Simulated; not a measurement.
SiOs:
```yaml
crystal:
  lattice:
    - [2.93399, 0.00000, 0.00000]
    - [0.00000, 2.93399, 0.00000]
    - [0.00000, 0.00000, 2.93399]
  atoms:
    - { symbol: Si, position: [0.50000, 0.50000, 0.50000] }
    - { symbol: Os, position: [0.00000, 0.00000, 0.00000] }
```

Relaxed with the unnamed program at the PBEsol level (PAW). Indices refer to the conventional cell of Pm-3m, a = b = c = 2.9340 Å, α = β = γ = 90.00°.

Task: Simulate the powder diffraction pattern (Cu Kα, λ = 1.54184 Å; lines above 1 %) up to 2θ = 90°.

Result: Simulated powder pattern, Cu Kα, λ = 1.54184 Å (kinematic, ideal powder, no thermal factors, no anomalous dispersion; the 30 strongest lines at most, above 1 %, up to 2θ = 90°):

```
2θ (°)  d (Å)  I/Imax (%)    hkl
------  -----  ----------  -----
30.47   2.934          71  (100)
43.63   2.075         100  (110)
54.14   1.694          20  (111)
63.41   1.467          17  (200)
71.96   1.312          26  (210)
80.12   1.198          36  (211)
```

The workflow started from a Materials Project entry (that database holds measured and hypothetical structures alike); the Crystallography Open Database copy checked does not list it. COD files the formula under space group No. 198. Its standing as an ambient phase is unchecked. The PBEsol relaxation kept the symmetry of its start; whether a distortion lowers the energy is not shown. No spin polarisation was allowed. Spin–orbit coupling is left out wherever it is not named.

Potentials: the later of the program's two PAW sets.
